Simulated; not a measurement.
ZrCl4:
Space group P2/c (No. 13); a = 6.144 Å, b = 7.147 Å, c = 6.075 Å, α = γ = 90.00°, β = 109.18°

```csv
atom,site,symmetry,x,y,z
Zr,2e,2,0.0000,0.1690,0.2500
Cl,4g,1,0.7371,0.3730,0.0095
Cl,4g,1,0.2346,0.1106,0.9960
```

Relaxed with LDA.

Q: Decompose the optical modes at the zone centre into irreducible representations, and say which are infrared and Raman allowed.

A: Point group 2/m: Γ_opt = 7Ag + 6Au + 8Bg + 6Bu. Infrared: Au, Bu. Raman: Ag, Bg.

Q: Assign frequencies (DFPT, the unnamed program at the LDA level (PAW); without the LO–TO term).

A: Bg 44, Bu 49, Bg 78, Ag 79, Au 83, Bu 89, Bg 90, Ag 92, Bg 105, Bu 115, Au 119, Ag 128, Ag 134, Bg 140, Au 149, Bu 197, Bg 211, Ag 228, Au 229, Ag 287, Bu 292, Au 295, Bg 311, Au 383, Bg 395, Bu 397, Ag 404 cm⁻¹.

Subscripts of B labels follow the axes of the standard setting.

The first step of the workflow began from a Materials Project structure, measured or hypothetical; the Crystallography Open Database files this formula in space group No. 13, but the cells were not matched. Whether it is the stable phase at ambient conditions was not checked. The LDA relaxation kept the symmetry of its start; whether a distortion lowers the energy is not shown. The run is not spin-polarised. A crystal of weakly bound chains computed without a dispersion correction: the cell and the soft elastic constants depend strongly on that.

Potentials: the earlier of the program's two PAW sets. The files were generated under PBE; for other functionals the program regenerates the frozen cores, and for LDA and PBEsol the local potential too.
